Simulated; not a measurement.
BrSi:
```
CELL_PARAMETERS angstrom
      3.97501     0.00000     0.00000
     -1.98751     3.44246     0.00000
      0.00000     0.00000    37.00000
ATOMIC_POSITIONS crystal
  Si 0.33333 0.66667 0.49043
  Si 0.66667 0.33333 0.50957
  Br 0.33333 0.66667 0.42964
  Br 0.66667 0.33333 0.57036
```
Free-standing layer in the xy plane with vacuum along z and no interaction between images.

Relaxed with PBE.

Problem. Tabulate the total density of states from PBE in a plane-wave PAW code.

Solution. States/eV per cell of 4 atoms, means over 0.25 eV bins, energy of the bin centre from the valence-band maximum.

| E (eV) | total |
|---|---|
| -7.90 | 0.32 |
| -7.65 | 0.07 |
| -7.40 | 0.18 |
| -7.15 | 0.79 |
| -6.90 | 1.44 |
| -6.65 | 0.92 |
| -6.40 | 0.82 |
| -6.15 | 0.81 |
| -5.90 | 0.95 |
| -5.65 | 2.07 |
| -5.40 | 0.00 |
| -5.15 | 0.00 |
| -4.90 | 0.00 |
| -4.65 | 0.00 |
| -4.40 | 2.61 |
| -4.15 | 2.72 |
| -3.90 | 4.67 |
| -3.65 | 4.33 |
| -3.40 | 2.80 |
| -3.15 | 1.58 |
| -2.90 | 2.10 |
| -2.65 | 5.70 |
| -2.40 | 6.61 |
| -2.15 | 4.73 |
| -1.90 | 4.92 |
| -1.65 | 3.87 |
| -1.40 | 1.65 |
| -1.15 | 1.60 |
| -0.90 | 2.05 |
| -0.65 | 2.07 |
| -0.40 | 1.14 |
| -0.15 | 0.80 |
| 0.10 | 0.03 |
| 0.35 | 0.00 |
| 0.60 | 0.00 |
| 0.85 | 0.00 |
| 1.10 | 0.00 |
| 1.35 | 0.15 |
| 1.60 | 1.00 |
| 1.85 | 1.58 |
| 2.10 | 1.36 |
| 2.35 | 0.96 |
| 2.60 | 1.66 |
| 2.85 | 3.03 |
| 3.10 | 3.13 |
| 3.35 | 2.29 |
| 3.60 | 2.89 |
| 3.85 | 2.45 |
| 4.10 | 2.34 |
| 4.35 | 1.36 |
| 4.60 | 1.21 |
| 4.85 | 2.41 |
| 5.10 | 2.37 |
| 5.35 | 2.02 |

Space group P-3m1 (capped honeycomb (chair)-type). The layer was typed in or built on a layer type; whether it exists free-standing was not checked. The PBE relaxation kept the symmetry of its start; whether a distortion lowers the energy is not shown. Scalar-relativistic: spin–orbit coupling is off unless named, which matters more the heavier the elements.

Potentials: the later of the program's two PAW sets.
